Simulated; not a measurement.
A starting guess for PRu:

```
CELL_PARAMETERS angstrom
      2.89226     0.00000     0.00000
      0.00000     2.89226     0.00000
      0.00000     0.00000     2.89226
ATOMIC_POSITIONS crystal
  Ru 0.00000 0.00000 0.00000
  P  0.50000 0.50000 0.50000
```

**Question.** What pressure does PBE (plane waves, PAW) find here?

**Answer.** 16.4 GPa.

**Question.** Cell and atoms are relaxed under the start's symmetry. What changes?

**Answer.** The volume grows by 6.0 % and the energy changes by -36 meV/atom; space group Pm-3m. Structure at the end of this first relaxation, on a coarse k-mesh:
```
CELL_PARAMETERS angstrom
      2.94932     0.00000     0.00000
      0.00000     2.94932     0.00000
      0.00000     0.00000     2.94932
ATOMIC_POSITIONS crystal
  Ru 0.00000 0.00000 0.00000
  P  0.50000 0.50000 0.50000
```

A made-up cell: these elements were put on the sites of a structure type; neither database checked (COD, Materials Project) lists it. Whether it is the stable phase at ambient conditions was not checked. The cell was relaxed with PBE under the symmetry of its start; its stability against distortions is not shown here. No spin polarisation was allowed.

Potentials: the earlier of the program's two PAW sets.
